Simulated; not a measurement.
YN:
```xyz
2
Lattice="0.0000 2.4479 2.4479 2.4479 0.0000 2.4479 2.4479 2.4479 0.0000" Properties=species:S:1:pos:R:3 pbc="T T T"
Y      0.0000     0.0000     0.0000
N      2.4479     2.4479     2.4479
```

Cartesian axes are those of the cell as given.

**Question.** Give the high-frequency dielectric tensor and the Born effective charge tensors of the independent atoms from DFPT, plane-wave PAW r²SCAN.

**Answer.** 
ε∞:
```
9.57  0.00  0.00
0.00  9.57  0.00
0.00  0.00  9.57
```
Z* of atom 1 (Y), rows: field, columns: displacement, in e:
```
4.29  0.00  0.00
0.00  4.29  0.00
0.00  0.00  4.29
```
Z* of atom 2 (N), rows: field, columns: displacement, in e:
```
-4.29   0.00   0.00
 0.00  -4.29   0.00
 0.00   0.00  -4.29
```

Static charges for comparison (Bader): Y1 +1.97, N2 -1.97 e. Born charges measure polarisation by displacement and can exceed these by far.

Space group Fm-3m (rock salt). The r²SCAN relaxation kept the symmetry of its start; of distortions, only those at the zone centre were tested. The run is not spin-polarised. Spin–orbit coupling is left out wherever it is not named.

Potentials: the later of the program's two PAW sets.
